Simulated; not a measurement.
**BaZnPF: gradients before and after relaxing the atoms**

Start: an entry of the Crystallography Open Database (COD), taken as it stands.

```cif
data_BaZnPF
_symmetry_space_group_name_H-M 'P4/nmm:1'
_symmetry_Int_Tables_number 129
_cell_length_a 4.1563
_cell_length_b 4.1563
_cell_length_c 9.4574
_cell_angle_alpha 90.000
_cell_angle_beta 90.000
_cell_angle_gamma 90.000
loop_
_atom_site_label
_atom_site_type_symbol
_atom_site_symmetry_multiplicity
_atom_site_Wyckoff_symbol
_atom_site_fract_x
_atom_site_fract_y
_atom_site_fract_z
Ba Ba 2 c 0.5000 0.0000 0.3318
Zn Zn 2 a 0.5000 0.5000 0.0000
P P 2 c 0.0000 0.5000 0.1491
F F 2 b 0.5000 0.5000 0.5000
```

One atom of each set is listed.

The numbers come from a DFT calculation (PBE, plane waves and PAW, scalar-relativistic, 420 eV cutoff, Γ-centred 8×8×4 k-points, Fermi–Dirac smearing 0.05 eV).

The largest force at the start is 0.14 eV/Å. Relaxing the ions at fixed cell moves them by 0.013 Å at most (atom 1, Ba) and 0.006 Å rms.

| site | moved (Å) | first shell before | first shell after | V_zz before (10²¹ V/m²) | η before |
| --- | --- | --- | --- | --- | --- |
| Ba | 0.013 | 4 F at 2.62 Å, 4 P at 3.41 Å | 4 F at 2.63 Å, 4 P at 3.40 Å | -0.80 | 0.00 |
| Zn | 0.000 | 4 P at 2.51 Å | 4 P at 2.51 Å | -0.086 | 0.00 |
| P | 0.001 | 4 Zn at 2.51 Å | 4 Zn at 2.51 Å | -1.47 | 0.00 |
| F | 0.000 | 4 Ba at 2.62 Å | 4 Ba at 2.63 Å | 1.21 | 0.00 |

Task: How do the gradients change?

Result: 

| site | V_zz after | η after | change of V_zz |
| --- | --- | --- | --- |
| Ba | -0.92 | 0.00 | -0.12 |
| Zn | -0.093 | 0.00 | -0.01 |
| P | -1.47 | 0.00 | 0.00 |
| F | 1.30 | 0.00 | +0.09 |

The largest change of V_zz is on Ba, from -0.80 to -0.92. In per cent, |V_zz| changes by +15 on Ba, 0 on P, +7 on F (all sites that start above 0.5).

Without spin–orbit coupling (the program notes it for Ba) the gradients can shift by some per cent, and by up to a factor of two, as the program warns. With a gap of 0.4 eV on this mesh, small gradients can still move by 0.1 × 10²¹ V/m² or more as the k-mesh gets denser.

Of two timed runs behind this (inputs of 8 atoms), the shorter took 38 s of wall time and the longer 71 s, on one thread of Arm Neoverse V1. Launch command: `dft run input.yaml --threads 1 --pin off --max-ram 3072MiB --backend cpu --events-out ev --progress --plain --runs-dir out`. The hosts were shared, so the times are rough. The program was a development build.
